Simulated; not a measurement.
With PBE in a plane-wave PAW code, CoW in the orthorhombic phase (Cmcm; W on 4c, Co on 4c) relaxes to a = 2.683 Å, b = 9.643 Å, c = 4.088 Å. Its formation energy from the elements is 0.099 eV/atom, with no fitted shifts.

Electronic character: metallic (no gap). The magnetic state found is non-magnetic (starting moments vanished).

The start of the workflow was typed in or built on a structure type; neither database checked (COD, Materials Project) lists it. Its standing as an ambient phase is unchecked. Symmetry was held in the PBE relaxation; its stability against distortions is not shown here. The workflow began spin-polarised and lost its moments. Axis ratios of metals converge slowly with the k-mesh, so a and c are less sure than the volume. The references are the lowest solids computed at this level, not always the standard phases. Scalar-relativistic: spin–orbit coupling is off unless named, which matters more the heavier the elements.

Potentials: the earlier of the program's two PAW sets.
